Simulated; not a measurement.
The relaxed structure here is a generated cell of AlN: the first start was made by placing the elements on the sites of a structure type, and the end was not matched to a known phase here, so it may be hypothetical. Known forms of AlN include space group No. 186, 216.

A relaxed structure of AlN. Space group P-3m1 (No. 164). These are r2SCAN (plane waves to 500 eV, PAW, scalar-relativistic) values and carry that method's errors.

Space group P-3m1 (No. 164); a = b = 2.834 Å, c = 6.880 Å, α = β = 90.00°, γ = 120.00°

```json
[
 {"atom": "N", "site": "2d", "symmetry": "3m.", "x": "0.3333", "y": "0.6667", "z": "0.0385"},
 {"atom": "Al", "site": "2d", "symmetry": "3m.", "x": "0.3333", "y": "0.6667", "z": "0.3284"}
]
```

```json
{
  "volume_per_atom": "11.96 Å³",
  "band_gap": "zero (metallic)",
  "Density of states at the Fermi level": "about 0.29 states/eV/atom (0.05 eV Fermi–Dirac broadening, 19×19×7 k-mesh)",
  "shortest_distances": "N–N 1.72 Å; Al–N 1.99 Å; Al–Al 2.83 Å",
  "k-mesh": "19×19×7"
}
```

Band energies at high-symmetry points (eV from the Fermi level; labels of this space group; no spin-orbit coupling), from −5 eV up to 1.6 eV:

| point | energies |
|---|---|
| Γ | -3.61 -2.54 1.39 1.39 |
| M | -4.50 -4.37 -1.21 -0.11 |
| K | -2.46 -2.46 -2.34 -0.53 |
| A | -3.81 -1.16 1.39 1.39 |
| L | -3.87 -3.80 -1.98 0.14 0.41 |
| H | -2.73 -2.09 -2.09 0.72 |

No spin polarisation in the result.

The run could not lose the symmetry of its start, so the end can be a saddle point.

It was reached from a disturbed copy of a P6₃mc (No. 186) cell (wurtzite type), against which it lies +2.77 eV/atom.
